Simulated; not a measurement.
Ti2F2N:
```
CELL_PARAMETERS angstrom
      2.90533     0.00000     0.00000
     -1.45267     2.51609     0.00000
      0.00000     0.00000    37.00000
ATOMIC_POSITIONS crystal
  F  0.00000 0.00000 0.43073
  Ti 0.66667 0.33333 0.46638
  N  0.00000 0.00000 0.50000
  Ti 0.33333 0.66667 0.53362
  F  0.00000 0.00000 0.56927
```
The run is spin-polarised and ferromagnetic, with a small moment of about 0.18 μB on each Ti.
The layer is periodic in x and y and isolated along z.

Relaxed with PBE.

Problem. All from PBE in a plane-wave PAW code, unless another level is named. Give the electronic character.

Solution. metallic.

Problem. Predict the work function.

Solution. 4.99 eV.

Space group P-3m1 (M2XT2 MXene (hcp sites)-type). The layer was typed in or built on a layer type; whether it exists free-standing was not checked. The PBE relaxation kept the symmetry of its start; its stability against distortions is not shown here. Magnetic state: ferromagnetic, not a proven ground state. No Hubbard U is applied. The compound may be a true metal, but semilocal functionals without U, or a wrong spin order, can also close a gap.

Potentials: the later of the program's two PAW sets.
